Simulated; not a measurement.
IrOs$_{3}$:
```cif
data_IrOs3
_chemical_formula_sum 'Os3 Ir1'
_space_group_name_H-M_alt 'P 1'
_space_group_IT_number 1
_cell_length_a 3.83358
_cell_length_b 3.83358
_cell_length_c 3.83358
_cell_angle_alpha 90.000
_cell_angle_beta 90.000
_cell_angle_gamma 90.000
loop_
_space_group_symop_operation_xyz
  'x, y, z'
loop_
_atom_site_label
_atom_site_type_symbol
_atom_site_fract_x
_atom_site_fract_y
_atom_site_fract_z
_atom_site_occupancy
Os1 Os 0.00000 0.50000 0.50000 1
Os2 Os 0.50000 0.50000 0.00000 1
Os3 Os 0.50000 0.00000 0.50000 1
Ir1 Ir 0.00000 0.00000 0.00000 1
```

Relaxed with r²SCAN.

Task: Which orbitals make up the states near the Fermi level in DFT-r²SCAN with PAW potentials?

Result: Within 0.5 eV of the Fermi level: Os 5d 77 %, Ir 5d 17 %. Projections are on Löwdin-orthogonalised atomic valence shells; empty p or d shells of many metals are not among them.

Task: Tabulate the density of states.

Result: States/eV per cell of 4 atoms, in 0.25 eV bins, energy from the Fermi level.

| E (eV) | total | Os 5d | Ir 5d | Os 6s |
|---|---|---|---|---|
| -7.85 | 2.22 | 0.95 | 0.37 | 0.61 |
| -7.60 | 2.83 | 1.35 | 0.52 | 0.70 |
| -7.35 | 3.46 | 1.74 | 0.69 | 0.75 |
| -7.10 | 4.23 | 2.32 | 0.96 | 0.68 |
| -6.85 | 4.58 | 2.67 | 1.13 | 0.54 |
| -6.60 | 4.33 | 2.64 | 1.11 | 0.38 |
| -6.35 | 4.09 | 2.54 | 1.11 | 0.26 |
| -6.10 | 3.98 | 2.55 | 1.08 | 0.21 |
| -5.85 | 3.30 | 2.13 | 0.93 | 0.12 |
| -5.60 | 2.68 | 1.65 | 0.89 | 0.05 |
| -5.35 | 3.69 | 2.29 | 1.21 | 0.06 |
| -5.10 | 3.99 | 2.56 | 1.19 | 0.08 |
| -4.85 | 3.73 | 2.38 | 1.13 | 0.08 |
| -4.60 | 3.93 | 2.52 | 1.15 | 0.11 |
| -4.35 | 4.18 | 2.63 | 1.22 | 0.14 |
| -4.10 | 4.54 | 2.83 | 1.31 | 0.17 |
| -3.85 | 4.65 | 2.90 | 1.30 | 0.21 |
| -3.60 | 4.68 | 3.08 | 1.05 | 0.28 |
| -3.35 | 5.77 | 3.88 | 1.28 | 0.29 |
| -3.10 | 6.37 | 4.30 | 1.48 | 0.28 |
| -2.85 | 5.93 | 4.01 | 1.48 | 0.20 |
| -2.60 | 3.72 | 2.48 | 0.86 | 0.18 |
| -2.35 | 4.18 | 2.80 | 0.91 | 0.19 |
| -2.10 | 3.67 | 2.45 | 0.81 | 0.15 |
| -1.85 | 3.15 | 2.08 | 0.73 | 0.12 |
| -1.60 | 3.74 | 2.43 | 0.98 | 0.11 |
| -1.35 | 4.12 | 2.67 | 1.12 | 0.12 |
| -1.10 | 3.04 | 2.14 | 0.63 | 0.09 |
| -0.85 | 3.44 | 2.65 | 0.51 | 0.11 |
| -0.60 | 3.67 | 2.87 | 0.56 | 0.11 |
| -0.35 | 3.70 | 2.82 | 0.67 | 0.10 |
| -0.10 | 2.90 | 2.14 | 0.56 | 0.09 |
| 0.15 | 2.40 | 1.89 | 0.35 | 0.07 |
| 0.40 | 3.03 | 2.43 | 0.43 | 0.07 |
| 0.65 | 3.16 | 2.49 | 0.50 | 0.07 |
| 0.90 | 3.01 | 2.34 | 0.51 | 0.07 |
| 1.15 | 3.38 | 2.58 | 0.62 | 0.07 |
| 1.40 | 3.71 | 2.79 | 0.75 | 0.07 |
| 1.65 | 4.74 | 3.46 | 1.09 | 0.08 |
| 1.90 | 4.76 | 3.49 | 1.06 | 0.10 |
| 2.15 | 4.24 | 3.23 | 0.78 | 0.12 |
| 2.40 | 3.20 | 2.46 | 0.48 | 0.13 |
| 2.65 | 2.20 | 1.68 | 0.21 | 0.15 |
| 2.90 | 1.69 | 1.16 | 0.18 | 0.16 |
| 3.15 | 1.44 | 0.86 | 0.17 | 0.18 |
| 3.40 | 1.21 | 0.53 | 0.18 | 0.20 |
| 3.65 | 1.26 | 0.49 | 0.19 | 0.22 |
| 3.90 | 0.81 | 0.29 | 0.10 | 0.13 |
| 4.15 | 0.51 | 0.19 | 0.03 | 0.08 |
| 4.40 | 0.64 | 0.24 | 0.03 | 0.13 |
| 4.65 | 1.22 | 0.48 | 0.04 | 0.36 |

Space group Pm-3m (Cu3Au type). The start of the workflow was typed in or built on a structure type; neither database checked (COD, Materials Project) lists it. Its standing as an ambient phase is unchecked. The cell was relaxed with r²SCAN under the symmetry of its start; its stability against distortions is not shown here. The run is not spin-polarised. Spin–orbit coupling is left out wherever it is not named.

Potentials: the earlier of the program's two PAW sets. The files were generated under PBE; for other functionals the program regenerates the frozen cores, and for LDA and PBEsol the local potential too.
